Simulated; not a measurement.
BeS:
```yaml
crystal:
  lattice:
    - [3.42332, 0.00000, 0.00000]
    - [-1.71166, 2.96468, 0.00000]
    - [0.00000, 0.00000, 7.74601]
  atoms:
    - { symbol: Be, position: [0.00000, 0.50000, 0.33333] }
    - { symbol: Be, position: [0.50000, 0.50000, 0.66667] }
    - { symbol: Be, position: [0.50000, 0.00000, 0.00000] }
    - { symbol: S, position: [0.00000, 0.50000, 0.83333] }
    - { symbol: S, position: [0.50000, 0.50000, 0.16667] }
    - { symbol: S, position: [0.50000, 0.00000, 0.50000] }
```

Tensor components refer to the Cartesian frame of this cell.

Problem. Give the high-frequency dielectric tensor and the Born effective charge tensors of the independent atoms from DFPT, DFT-PBEsol with PAW potentials.

Solution. 
ε∞:
```
6.88  0.00  0.00
0.00  6.88  0.00
0.00  0.00  7.50
```
Z* of atom 1 (Be), rows: field, columns: displacement, in e:
```
2.08  0.37  0.00
0.37  1.65  0.00
0.00  0.00  1.89
```
Z* of atom 4 (S), rows: field, columns: displacement, in e:
```
-2.02  -0.26   0.00
-0.26  -1.72   0.00
 0.00   0.00  -1.89
```

Space group P6_422. The start of the workflow was typed in or built on a structure type; neither database checked (COD, Materials Project) lists it. COD files the formula under space group No. 216, so this cell is another polymorph or a model. Whether it is the stable phase at ambient conditions was not checked. The PBEsol relaxation kept the symmetry of its start; phonons on a q-mesh show no instability.

Potentials: the earlier of the program's two PAW sets. The files were generated under PBE; for other functionals the program regenerates the frozen cores, and for LDA and PBEsol the local potential too.
